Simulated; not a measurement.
Task: Write an input for a single-point calculation of RaCd with PBEsol (scalar-relativistic), a cutoff of 600 eV (density cutoff 5 times that), a Γ-centred 8×8×8 mesh and Gaussian smearing of 0.05 eV, without spin polarisation. Forces, stress and eigenvalues are wanted. The structure:
```
Ra Cd
1.0
     4.4138135235    0.0000000000    0.0000000000
     0.0000000000    4.4138135235    0.0000000000
     0.0000000000    0.0000000000    4.4138135235
Ra Cd
1 1
Direct
  0.0000000000 0.0000000000 0.0000000000
  0.5000000000 0.5000000000 0.5000000000
```

Result: 
```yaml
crystal:
  lattice:
    - [4.4138135235, 0.0, 0.0]
    - [0.0, 4.4138135235, 0.0]
    - [0.0, 0.0, 4.4138135235]
  atoms:
    - { symbol: Ra, position: [0.0, 0.0, 0.0] }
    - { symbol: Cd, position: [0.5, 0.5, 0.5] }
basis:
  ecutwfc: 600
  ecutrho_ratio: 5
kpoints:
  mp_grid: { grid: [8, 8, 8] }
hamiltonian:
  xc: pbesol
scf:
  occupations: { method: gaussian, width: 0.05 }
output:
  forces: true
  stress: true
  eigenvalues: true
```

Run as written, it has 40 valence electrons, 2897 plane waves at Γ, 48 symmetry operations and 35 irreducible k-points; it took 8 SCF iterations in all. It took about 19 core-seconds on a shared host.

This is a trial structure made by placing the elements on a prototype's sites, so it needn't be the stable form.
